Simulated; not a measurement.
CdTe:
```
CELL_PARAMETERS angstrom
      0.00000     2.99881     2.99881
      2.99881     0.00000     2.99881
      2.99881     2.99881     0.00000
ATOMIC_POSITIONS crystal
  Cd 0.00000 0.00000 0.00000
  Te 0.50000 0.50000 0.50000
```

Relaxed with PBEsol. Special points in fractions of this cell's reciprocal vectors: Γ (0.000, 0.000, 0.000); X (0.500, 0.000, 0.500); U (0.625, 0.250, 0.625); K (0.375, 0.375, 0.750); L (0.500, 0.500, 0.500); W (0.500, 0.250, 0.750).

Question: List the band energies nearest the Fermi level at these points for the unnamed program at the PBEsol with spin–orbit coupling level (PAW).

Answer: In eV from the Fermi level; about four levels below and three above (degenerate sets whole), none deeper than 8.9 eV; points with the same levels are listed once.

| k | below | above |
|---|---|---|
| Γ | -0.27 -0.27 -0.27 -0.27 | 0.47 0.47 7.08 7.08 7.08 7.08 |
| X | -2.07 -2.07 -1.39 -1.39 | 4.07 4.07 8.98 8.98 |
| U | -3.92 -3.92 -1.65 -1.65 | 0.65 0.65 5.41 5.41 |
| L | -5.51 -5.51 -0.37 -0.37 | 0.22 0.22 2.55 2.55 |
| W | -3.51 -3.51 -3.41 -3.41 | 2.43 2.43 4.70 4.70 |

Space group Fm-3m (rock salt). This is a known high-pressure phase of the composition, computed here at zero pressure and temperature. The PBEsol relaxation kept the symmetry of its start; its stability against distortions is not shown here.

Potentials: the earlier of the program's two PAW sets. The files were generated under PBE; for other functionals the program regenerates the frozen cores, and for LDA and PBEsol the local potential too.
